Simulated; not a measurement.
AuCu3-type PaRu3

Level of theory: DFT, PBEsol, scalar-relativistic, collinear spin; plane waves to 420 eV with PAW datasets, 8×8×8 k-mesh, Gaussian smearing of 0.05 eV; PAW files: the program's generated set soft_2.

```
Pa Ru
1.0
     3.98725    0.00000    0.00000
     0.00000    3.98725    0.00000
     0.00000    0.00000    3.98725
Pa Ru
1 3
Direct
  0.00000 0.00000 0.00000
  0.00000 0.50000 0.50000
  0.50000 0.50000 0.00000
  0.50000 0.00000 0.50000
```

The start was a prototype's sites filled with these elements, not a measured cell.

Magnetic state: non-magnetic, site spin moments none.

Cell and atoms are those of this level's equilibrium.

The cell has space group Pm-3m (read at 0.01 Å). In it the stress is 0.12, 0.12, 0.12, 0.00, 0.00, 0.00 GPa and the largest force component 0.000 eV/Å. Each change below starts from this cell, without further relaxation. Stress is in GPa, positive in compression, in the order xx, yy, zz, yz, xz, xy; energies are counted from the cell above and are free energies with the smearing's entropy, which match forces and stress in a metal.

Problem. What happens when atom 1 (Pa) is moved by 0.02 Å along z?

Solution. The energy changes by 1.8 meV per cell, and the force on it along the shift is -0.181 eV/Å (−F/u = 9.07 eV/Å²). Stress: 0.13, 0.13, 0.13, 0.00, 0.00, 0.00.
```
atom  Fx (eV/Å)     Fy      Fz
 Pa1      0.000  0.000  -0.181
 Ru2      0.000  0.000   0.096
 Ru3      0.000  0.000  -0.010
 Ru4      0.000  0.000   0.096
```
In a harmonic crystal the energy would rise by −½F·u = ½ × 9.07 × 0.02² eV = 1.8 meV, which matches.

These numbers lack spin–orbit coupling. The starting moments died out; a magnetic state reached from other starts isn't excluded.

Of two timed runs behind this (inputs of 4 atoms), the shorter took 12 s of wall time and the longer 14 s, on 4 threads (processor not recorded). For example: PBEsol single point, 12 s. The program was a development build.
